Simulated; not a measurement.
## Structures of SrBi: which is lowest?

Plane-wave DFT with scalar-relativistic PAW potentials, cutoff 420 eV, Γ-centred meshes chosen by cell and gap, Gaussian smearing with energies taken to zero width. Every cell was relaxed (cell and atoms) in a run of its own, within the symmetry of its start. Functional: PBE.

Relaxed structures (starts from databases or built by putting these elements on another compound's sites):
A. Pm-3m, 2 atoms in the computed cell, a = 4.157 Å; sites (symmetry × multiplicity) Sr m-3m × 1, Bi m-3m × 1; start: built
B. I-4m2, 2 atoms in the computed cell, a = 6.430 Å, c = 3.696 Å; sites (symmetry × multiplicity) Sr -4m2 × 2, Bi -4m2 × 2; start: built
C. P-6m2, 2 atoms in the computed cell, a = 4.310 Å, c = 4.838 Å; sites (symmetry × multiplicity) Bi -6m2 × 1, Sr -6m2 × 1; start: built

Question: Rank them by energy. Could pressure change the order?

Answer:
| structure | group | E − E(lowest) (meV/atom) | V (Å³/atom) | gap on mesh (eV) |
| --- | --- | --- | --- | --- |
| A | Pm-3m | 0.0 | 35.93 | 0.00 |
| B | I-4m2 | 129 | 38.19 | 0.00 |
| C | P-6m2 | 133 | 38.91 | 0.00 |

A is lowest, 129 meV/atom under B. The lowest is also the densest of these, so pressure wouldn't bring one of the others in at first order. Other structures may lie lower than all of these, and vibrations aren't counted.

Spin-orbit coupling is left out, which matters for the bands of heavy elements. For Tl, Pb and Bi spin-orbit coupling shifts energies too.

Cost: 3 timed runs behind this (PBE cell relaxation; inputs of 2 atoms) needed 32 s to 3.2 min of wall time each, on one thread of AMD EPYC 7R43 (Zen 3), where recorded. Some hosts were shared with other jobs. The program was a development build.
